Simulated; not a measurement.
HfC (zinc blende, space group No. 216) at seven volumes, the unnamed program at the PBEsol level (PAW), scaled uniformly. One row is withheld.

```json
[
 {"V (Å³/atom)": "14.185", "P (GPa)": "18.12"},
 {"V (Å³/atom)": "14.652", "P (GPa)": "11.20"},
 {"V (Å³/atom)": "15.120", "P (GPa)": "5.21"},
 {"V (Å³/atom)": "15.588", "P (GPa)": "-0.01"},
 {"V (Å³/atom)": "16.055", "P (GPa)": "?"},
 {"V (Å³/atom)": "16.523", "P (GPa)": "-8.58"},
 {"V (Å³/atom)": "16.990", "P (GPa)": "-12.05"}
]
```

**Question.** Fit the shown pressures and predict the withheld one.

**Answer.** Third-order Birch–Murnaghan: P = (3/2)B₀(x^(7/2) − x^(5/2))[1 + (3/4)(B′ − 4)(x − 1)] with x = (V₀/V)^(2/3). Least squares on the six rows gives V₀ = 15.585 Å³/atom, B₀ = 162.9 GPa, B′ = 3.55. At V = 16.055, x = 0.9804 and P = -4.59 GPa. The run itself gave -4.58 GPa.

Space group F-43m (zinc blende). The start of the workflow was typed in or built on a structure type; neither database checked (COD, Materials Project) lists it. It is not the phase usual at ambient conditions (space group No. 225). Symmetry was held in the PBEsol relaxation; its stability against distortions is not shown here. The run is not spin-polarised. Spin–orbit coupling is left out wherever it is not named.

Potentials: the earlier of the program's two PAW sets. The files were generated under PBE; for other functionals the program regenerates the frozen cores, and for LDA and PBEsol the local potential too.
